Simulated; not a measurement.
CaCrO₂: relaxation

Run with:

```bash
dft run input.yaml --threads 2 --pin off --max-ram 2560MiB --backend cpu --events-out ev --progress --plain --runs-dir out
```

input.yaml:

```yaml
crystal:
  lattice:
    - [3.836684, 0.0, 0.0]
    - [0.0, 3.836684, 0.0]
    - [0.0, 0.0, 3.161301]
  atoms:
    - { symbol: Ca, position: [0.5, 0.5, 0.5] }
    - { symbol: Cr, position: [0.0, 0.0, 0.0], spin: 3, spin_axis: [0.4678, -0.29169, 0.83432] }
    - { symbol: O, position: [0.0, 0.5, 0.0] }
    - { symbol: O, position: [0.5, 0.0, 0.0] }
kpoints:
  mp_grid: { grid: [5, 5, 6], shift: [0, 0, 0] }
magnetization:
  noncollinear: true
  spin_orbit: true
scf:
  occupations: { method: fermi_dirac }
  lower_state_search: "off"
hamiltonian:
  pseudopotentials: { kind: paw_fr }
  xc: pbe
basis:
  ecutwfc: 420
  fft_grid_basis: typed
relax:
  max_steps: 40
  cell: { p_target: 0.0 }
  f_tol: 0.03
output:
  forces: true
  stress: true
  eigenvalues: true
  bader: true
  populations: true
  elf: true
  write_potential: true
  volumetric_format: npy
  dos:
    e_range: [-12, 8]
    de: 0.05
    projected: { site_lists: { Ca: [Ca], Cr: [Cr], O: [O] } }
    method: { smearing: { sigma: 0.1, scheme: gaussian } }
  write_density: true
checkpoint:
  read: saved_state
```

Origin of the cell: a known structure type with other elements, at an estimated volume, so it need not be a known compound.

The smearing width isn't typed, so it takes its default of 0.1 eV.


Excerpt of the output:

```
Pseudopotentials: kind: paw_fr
Pseudopotential: Ca, paw_fr, valence charge 10, recommended cutoff 420 eV (normal), Ca.paw#standard-fr
Pseudopotential: Cr, paw_fr, valence charge 14, recommended cutoff 420 eV (normal), Cr.paw#standard-fr
Pseudopotential: O, paw_fr, valence charge 6, recommended cutoff 420 eV (normal), O.paw#standard-fr
Functional definition: PBE
  exchange = pbe_x(kappa = kappa, mu = beta*pi^2/3)
  correlation = pbe_c(beta = beta)
Crystal: 4 atoms, lattice volume = 46.535 Å³
Basis set: ecut = 420 eV, 915 PW (Γ), exchange–correlation on 54×54×48 points (8 copies of the dense FFT grid, shifted against one another)
Bands: 44, of which v1, the nominal top of the filled ones, is band 36 counted from 1 (35 counted from 0)
Symmetry: 2 space group operations
[… 11 lines left out …]
Starting moments: Σ|m| = 3 μB on 1 of 4 sites; this step starts from the density that it was given
Functional: x = pbe(κ = 0.804, μ = 0.219515), c = pbe(β = 0.066725)
SCF iter   1: F=—  HF=-6333.153397 eV  Δρ=1.24e-2  dr2=2.61e-3  dr2_m=1.67e-2  |M|=2.71e0 ∫|m|=2.75e0 μB mc-row=0.0e0
SCF iter   2: F=—  HF=-6333.242701 eV  Δρ=5.18e-3  dr2=1.08e-3  dr2_m=1.43e-3  |M|=2.76e0 ∫|m|=2.79e0 μB mc-row=0.0e0
SCF iter   3: F=—  HF=-6333.256198 eV  Δρ=1.53e-3  dr2=1.35e-4  dr2_m=2.91e-4  |M|=2.78e0 ∫|m|=2.81e0 μB mc-row=0.0e0
SCF iter   4: F=—  HF=-6333.258551 eV  Δρ=1.19e-3  dr2=8.76e-5  dr2_m=1.72e-4  |M|=2.79e0 ∫|m|=2.83e0 μB mc-row=0.0e0
SCF iter   5: F=—  HF=-6333.259506 eV  Δρ=7.64e-4  dr2=1.05e-4  dr2_m=7.26e-5  |M|=2.80e0 ∫|m|=2.84e0 μB mc-row=0.0e0
SCF iter   6: F=—  HF=-6333.260041 eV  Δρ=3.29e-4  dr2=3.41e-5  dr2_m=8.63e-6  |M|=2.80e0 ∫|m|=2.84e0 μB mc-row=0.0e0
SCF iter   7: F=—  HF=-6333.260407 eV  Δρ=4.99e-4  dr2=8.49e-6  dr2_m=2.93e-5  |M|=2.80e0 ∫|m|=2.84e0 μB mc-row=0.0e0
SCF iter   8: F=—  HF=-6333.260879 eV  Δρ=4.24e-4  dr2=7.60e-5  dr2_m=9.95e-6  |M|=2.81e0 ∫|m|=2.85e0 μB mc-row=0.0e0
SCF iter   9: F=—  HF=-6333.261028 eV  Δρ=4.38e-4  dr2=2.83e-5  dr2_m=2.07e-5  |M|=2.81e0 ∫|m|=2.85e0 μB mc-row=0.0e0
SCF iter  10: F=—  HF=-6333.261028 eV  Δρ=2.34e-4  dr2=8.04e-6  dr2_m=5.89e-6  |M|=2.81e0 ∫|m|=2.86e0 μB mc-row=0.0e0
SCF iter  11: F=—  HF=-6333.261027 eV  Δρ=3.91e-5  dr2=7.50e-7  dr2_m=1.65e-7  |M|=2.81e0 ∫|m|=2.86e0 μB mc-row=0.0e0
SCF iter  12: F=—  HF=-6333.261027 eV  Δρ=1.19e-5  dr2=1.21e-7  dr2_m=5.21e-9  |M|=2.81e0 ∫|m|=2.86e0 μB mc-row=0.0e0
SCF iter  13: F=-6333.261027 eV  HF=-6333.261027 eV  Δρ=3.50e-6  dr2=6.09e-9  dr2_m=6.54e-10  |M|=2.81e0 ∫|m|=2.86e0 μB mc-row=0.0e0
relax step   1: F+E_penalty+E_count = -6333.261027 eV  Δ(F+E_penalty+E_count) = +0.000e0 eV  max|allowed force component| = 0.000e0 eV/Å  Δτ_max = 0.0000 Å  P = +6.681 GPa  Ω = 46.535 Å³  (13 […]
relax step   2: F+E_penalty+E_count = -6333.290581 eV  Δ(F+E_penalty+E_count) = -2.955e-2 eV  max|allowed force component| = 0.000e0 eV/Å  Δτ_max = 0.0000 Å  P = +0.836 GPa  Ω = 48.911 Å³  en […]
relax step   3: F+E_penalty+E_count = -6333.298067 eV  Δ(F+E_penalty+E_count) = -7.486e-3 eV  max|allowed force component| = 0.000e0 eV/Å  Δτ_max = 0.0000 Å  P = -0.197 GPa  Ω = 48.882 Å³  en […]
relax step   4: F+E_penalty+E_count = -6333.298278 eV  Δ(F+E_penalty+E_count) = -2.109e-4 eV  max|allowed force component| = 0.000e0 eV/Å  Δτ_max = 0.0000 Å  P = -0.007 GPa  Ω = 48.837 Å³  en […]
relax step   5: F+E_penalty+E_count = -6333.308855 eV  Δ(F+E_penalty+E_count) = -1.058e-2 eV  max|allowed force component| = 0.000e0 eV/Å  Δτ_max = 0.0000 Å  P = +0.360 GPa  Ω = 48.837 Å³  stress off target by 4.41e-1 GPa […]
relax step   6: F+E_penalty+E_count = -6333.308548 eV  Δ(F+E_penalty+E_count) = +3.064e-4 eV  max|allowed force component| = 0.000e0 eV/Å  Δτ_max = 0.0000 Å  P = +0.023 GPa  Ω = 48.995 Å³  en […]
relax step   7: F+E_penalty+E_count = -6333.308946 eV  Δ(F+E_penalty+E_count) = -3.971e-4 eV  max|allowed force component| = 0.000e0 eV/Å  Δτ_max = 0.0000 Å  P = +0.029 GPa  Ω = 48.995 Å³  stress off target by 4.64e-2 GPa […]
SCF 7 converged in 7 iterations: F = -6333.308946 eV  dr2 = 8.03e-11
basis re-selected at this cell: Δ(F+E_penalty+E_count) = -3.971e-4 eV, ΔP = +0.006 GPa vs the last step (what re-selecting the basis moved, of the pressure what is left beyond the Pulay corre […]
SCF converged after 7 iterations
Magnetization: |M| = 2.9197 μB,  M = (-0.0019, +0.0012, +2.9197) μB
Absolute magnetization: 2.9786 μB (∫|m|, with the PAW one-centre terms)
Moment direction: turned by 0.0821 rad
  site 0: m = (-0.0000, +0.0000, +0.0158) μB, |m| = 0.0158 μB  (R = 1.04 Å)
  site 1: m = (-0.0014, +0.0009, +2.1716) μB, |m| = 2.1716 μB  (R = 0.80 Å)
  site 2: m = (-0.0000, +0.0000, +0.0388) μB, |m| = 0.0388 μB  (R = 0.80 Å)
  site 3: m = (-0.0000, +0.0000, +0.0388) μB, |m| = 0.0388 μB  (R = 0.80 Å)
Free energy (F): -6333.308946 eV
Harris-Foulkes:  -6333.308946 eV  (|F-HF|=2.00e-11)
Internal energy: -6333.232250 eV  (E = F + TS)
E sigma→0 (E₀):  -6333.270598 eV
Entropy (-TS):   -0.076695 eV (-19.174 meV/atom)
Fermi energy:    11.743915 eV
--- Per-component energies (eV) ---
  E_band       = -327.317138
  E_kinetic    = 971.845354
  E_local      = -2859.132609  (includes V_loc(G=0)·N_el)
  E_nonlocal   = 241.389742
  E_hartree    = 1116.948600
  E_xc         = -424.906251
  E_vxc        = -538.230033  (∫ρ·V_xc dr)
  E_paw        = -2371.399542  (= ΣΔE_a)
  E_vpaw       = -377.092468  (= ΣTr[D̂ρ^β])
  E_aug_tail   = 0.005393  (compensation charges beyond the density's cutoff)
  E_ewald      = -3007.982937
  E_smearing   = -0.076695  (= −TS)
  Σ components = -6333.308946   (vs F -6333.308946, Δ=0.00e0)
--- Forces (eV/Å), atoms counted from 1 ---
  atom   1  Ca     0.000000     0.000000     0.000000
  atom   2  Cr     0.000000     0.000000     0.000000
  atom   3  O      0.000000     0.000000     0.000000
  atom   4  O      0.000000     0.000000     0.000000
  max |Σ_I F_I| component: 0.00e0 eV/Å
--- Stress (GPa, compression-positive) ---
        0.020812       0.000001       0.000068
        0.000001       0.020817      -0.000042
        0.000068      -0.000043       0.046419
  P = ⅓ Tr σ = 0.0293 GPa (0.293 kbar)
--- Relaxed structure (5 steps of the walk, 5 accepted, 2 SCFs on fresh bases) ---
  F+E_penalty+E_count = -6333.308946 eV   max|allowed force component| = 0.000e0 eV/Å   (the final SCF, on the basis selected at the relaxed cell)
  cell:  # Å, volume = 48.9955 Å³
    - [3.886919, -1.180e-8, -2.411e-6]
    - [-1.180e-8, 3.886919, 1.503e-6]
    - [-1.986e-6, 1.239e-6, 3.242986]
  atoms:
    - { symbol: Ca, position: [0.5, 0.500000, 0.500000] }
    - { symbol: Cr, position: [0.0, 0.0, 0.0] }
    - { symbol: O, position: [0.0, 0.500000, 0.0] }
    - { symbol: O, position: [0.500000, 0.0, 0.0] }
--- Löwdin populations: 4 sites ---
  site symbol       q [e]
     0     Ca      8.3251
     1     Cr     13.3133
     2      O      6.9799
     3      O      6.9799
  spilling = 0.011161 (of n_electrons = 36.000000)
--- Bader charges: 4 sites ---
  site symbol  charge [e]  shift [e]  m_x [muB]  m_y [muB]  m_z [muB]
     0     Ca      1.5056     0.0000     0.0000     0.0000     0.0282
     1     Cr      1.1620     0.0015    -0.0017     0.0011     2.6765
     2      O     -1.3338     0.0007    -0.0001     0.0000     0.1076
     3      O     -1.3338     0.0007    -0.0001     0.0000     0.1076
  estimated error of the sums over rays = 4.8e-4 e
```

The starting structure.

Space group P4/mmm (No. 123); the run's cell has a = 3.837 Å, b = 3.837 Å, c = 3.161 Å, α = 90.00°, β = 90.00°, γ = 90.00°. Shortest distances: Cr–O 1.92 Å, Ca–O 2.49 Å, O–O 2.71 Å, Ca–Cr 3.14 Å, Ca–Ca 3.16 Å, Cr–Cr 3.16 Å.

After:

Space group P4/mmm (No. 123); the run's cell has a = 3.887 Å, b = 3.887 Å, c = 3.243 Å, α = 90.00°, β = 90.00°, γ = 90.00°. Shortest distances: Cr–O 1.94 Å, Ca–O 2.53 Å, O–O 2.75 Å, Ca–Cr 3.19 Å, Ca–Ca 3.24 Å, Cr–Cr 3.24 Å.

```
Free energy lowered by  : 12.0 meV/atom
Volume change           : 5.29 %
Final pressure          : 0.03 GPa
Relaxation steps listed : 7
Gap on the mesh         : none (metal)
Total moment            : 2.92 μB
```

Caveats: the k mesh is coarse if the cell is a metal; the relaxation held the start's symmetry, so the end may be a saddle point.

The run took 7.6 min on 2 threads of Arm Neoverse N1 (shared host), peak memory 0.71 GiB, from a saved density.
